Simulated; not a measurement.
CrCuO₂:
```xyz
4
Lattice="1.4912 0.8609 5.6683 -1.4912 0.8609 5.6683 0.0000 -1.7218 5.6683" Properties=species:S:1:pos:R:3 pbc="T T T"
Cu     0.0000     0.0000     0.0000
Cr     0.0000     0.0000     8.5024
O      0.0000     0.0000     1.8364
O      0.0000     0.0000    15.1683
```
Starting moments (μB, in the order of the atoms Cu Cr O O): 0.0 2.9 0.0 0.0.

Relaxed with r²SCAN. Special points in fractions of this cell's reciprocal vectors: Γ (0.000, 0.000, 0.000); T (0.500, 0.500, 0.500); H2 (0.818, 0.182, 0.500); H0 (0.500, -0.182, 0.182); L (0.500, 0.000, 0.000); S0 (0.341, -0.341, 0.000); S2 (0.659, 0.000, 0.341); F (0.500, 0.000, 0.500).

### Question
List the band energies nearest the valence-band maximum at these points for r²SCAN in a plane-wave PAW code.

### Answer
In eV from the valence-band maximum; about four levels below and three above (degenerate sets whole), none deeper than 8.9 eV; points with the same levels are listed once.

```csv
k,below,above
Γ ↑,-1.86 -1.86 -1.34 -1.34 -1.09,2.68 3.48 3.48
T ↑,-1.64 -1.64 -0.95 -0.95 -0.59,3.28 3.28 3.80
H2 ↑,-1.46 -1.04 -0.72 -0.01,2.88 2.89 5.18
L ↑,-1.28 -1.08 -0.84 -0.29,2.82 3.24 3.40
S0 ↑,-1.48 -1.06 -0.69 -0.02,2.85 2.88 5.46
F ↑,-1.32 -1.07 -0.80 -0.07,2.79 3.25 3.45
Γ ↓,-1.94 -1.94 -1.56 -1.56,2.14 2.72 2.72
T ↓,-1.94 -1.94 -0.94 -0.94,2.72 2.72 3.57
H2 ↓,-1.82 -1.60 -1.39 -0.36,2.95 3.51 3.59
L ↓,-1.44 -1.32 -1.26 -0.26,1.87 3.50 3.71
S0 ↓,-1.85 -1.60 -1.39 -0.36,2.94 3.53 3.58
F ↓,-1.76 -1.49 -1.32 -0.45,2.54 3.35 3.70
```

Space group R-3m. The r²SCAN relaxation kept the symmetry of its start. Spin order of the final state: ferromagnetic, in the four-atom cell. It is not the ground state: on coarse meshes, three antiferromagnetic orders in doubled cells came out slightly lower in energy. Other orbital occupations within this spin state were not tried. No Hubbard U is applied.

Potentials: the later of the program's two PAW sets.
